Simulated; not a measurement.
Relaxed Mg2Sn (antifluorite type, space group Fm-3m):

```
CELL_PARAMETERS angstrom
      0.00000     6.81611     6.81611
      3.40806     3.40806     6.81611
      3.40806     3.40806     0.00000
ATOMIC_POSITIONS crystal
  Sn 0.00000 0.00000 0.00000
  Sn 0.50000 0.00000 0.00000
  Mg 0.00000 0.25000 0.25000
  Mg 0.50000 0.25000 0.25000
  Mg 0.00000 0.75000 0.75000
  Mg 0.50000 0.75000 0.75000
```

The atoms are displaced by Q × the pattern below (from a DFPT mode at X = (0.5, 0.5, 0.0), largest move 1; Q in Å), at fixed cell. It is one choice among 2 degenerate patterns. (q is in reciprocal vectors of the primitive cell; the cell shown is doubled to hold the pattern.)

```json
[
 {"atom": "Mg3", "x": "0.000", "y": "-1.000", "z": "0.000"},
 {"atom": "Mg4", "x": "0.000", "y": "1.000", "z": "0.000"},
 {"atom": "Mg5", "x": "0.000", "y": "1.000", "z": "0.000"},
 {"atom": "Mg6", "x": "0.000", "y": "-1.000", "z": "0.000"}
]
```

Atoms not listed stay in place.

All values below come from PBE (plane waves to 420 eV, PAW, scalar-relativistic). k mesh 12×12×12 (Γ-centred), Fermi-Dirac smearing 0.05 eV. The energy includes the smearing's −TS. With partly filled bands, energies and forces of such displacements shift with the k mesh and the smearing. At this level the bands of Mg2Sn touch or barely overlap; measurements give the solid a gap. Mg2Sn was relaxed with its symmetry unable to fall. The zero of ΔE is the undisplaced structure. The last digit holds for this mesh only.

```
Q (Å)    ΔE (meV/cell)
-------  -------------
-0.1000          39.78
-0.0833          27.63
-0.0667       withheld
-0.0500           9.95
-0.0333           4.42
-0.0167           1.11
0.0000            0.00
0.0167            1.11
0.0333            4.42
0.0500            9.95
0.0667        withheld
0.0833           27.63
0.1000           39.78
```

Q: Fit an even polynomial form (powers 2, 4) to the given rows and predict ΔE at Q = -0.0667.

A: Least squares on the 11 given rows: ΔE = (3986)·Q² + (-755.4)·Q⁴, in meV/cell with Q in Å; root-mean-square residual 0.006 meV/cell. At -0.0667 the fit gives 17.72 meV/cell; the calculation gives 17.69 meV/cell, so the interpolation is off by 0.03 (+0.2 %). The quadratic term alone would give 17.73 meV/cell.

(A displaced cell: forces are minus the slopes of the energy, force constants its curvatures, and phonons follow from these.)
